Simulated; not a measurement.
Here is the system:

MgO:
```
MgO
1.0
    0.00000     2.12694     2.12694
    2.12694     0.00000     2.12694
    2.12694     2.12694     0.00000
Mg O
1 1
Direct
  0.00000   0.00000   0.00000
  0.50000   0.50000   0.50000
```

This is the PBE-relaxed structure.

### Question
All from plane-wave PAW PBE, unless another level is named. Give the hole effective mass, band 3 of 3 at the edge.

### Answer
0.38 along [100], 0.34 along [110], 0.33 along [111] (mₑ).

### Question
Predict the formation energy from the elements (no fitted shifts).

### Answer
-2.67 eV/atom.

### Question
Give the valence-band maximum.

### Answer
at Γ.

### Question
Next, the weight of the valence-edge state by species (Voronoi cells)?

### Answer
O 94 %, Mg 6 %.

### Question
Predict the weight of the conduction-edge state by species (Voronoi cells).

### Answer
Mg 50 %, O 50 %.

Space group Fm-3m (rock salt). Symmetry was held in the PBE relaxation. The volume moved by -31 % from the start of the relaxation. The references are the lowest solids computed at this level, not always the standard phases (solids in place of the gases).

Potentials: the later of the program's two PAW sets.

Edges and masses are those of Kohn–Sham bands, whose gap is no quasiparticle gap.
